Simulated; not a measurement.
Given:

MgF2:
Space group P4₂/mnm (No. 136); a = b = 4.6421 Å, c = 3.0560 Å, α = β = γ = 90.00°

```
atom  site  symmetry       x       y       z
----  ----  --------  ------  ------  ------
Mg      2a      m.mm  0.0000  0.0000  0.0000
F       4f      m.2m  0.3034  0.3034  0.0000
```

This is the HSE06-relaxed structure.

Q: All from HSE06 in a plane-wave PAW code, unless another level is named. Give the Bader charges.

A: Mg +1.79, F -0.90 e.

Space group P4_2/mnm (rutile). The cell was relaxed with HSE06 under the symmetry of its start.

Potentials: the earlier of the program's two PAW sets. The files were generated under PBE; for other functionals the program regenerates the frozen cores, and for LDA and PBEsol the local potential too.
